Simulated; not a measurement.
Consider the following.

ZrBrN:
```cif
data_Br6N6Zr6
_chemical_formula_sum 'Zr6 Br6 N6'
_space_group_name_H-M_alt 'R-3m :H'
_space_group_IT_number 166
_space_group_name_Hall '-R 3 2"'
_cell_length_a 3.64406
_cell_length_b 3.64406
_cell_length_c 29.65198
_cell_angle_alpha 90.000
_cell_angle_beta 90.000
_cell_angle_gamma 120.000
loop_
_atom_site_label
_atom_site_type_symbol
_atom_site_symmetry_multiplicity
_atom_site_Wyckoff_symbol
_atom_site_fract_x
_atom_site_fract_y
_atom_site_fract_z
_atom_site_occupancy
Zr1 Zr 6 c 0.00000 0.00000 0.12294 1
Br1 Br 6 c 0.00000 0.00000 0.38959 1
N1 N 6 c 0.00000 0.00000 0.19574 1
```
(The calculation used a cell of 6 atoms; values per cell refer to that cell.)

This is the r²SCAN+D4-relaxed structure.

**Question.** All from r²SCAN+D4 in a plane-wave PAW code, unless another level is named. Give the Bader charges.

**Answer.** Zr +2.34, Br -0.65, N -1.69 e.

The workflow started from a Materials Project entry (that database holds measured and hypothetical structures alike); the Crystallography Open Database copy checked does not list it. COD files the formula under space group No. 59, so this cell is another polymorph or a model. Its standing as an ambient phase is unchecked. The r²SCAN+D4 relaxation kept the symmetry of its start; whether a distortion lowers the energy is not shown. No spin polarisation was allowed.

Potentials: the later of the program's two PAW sets.
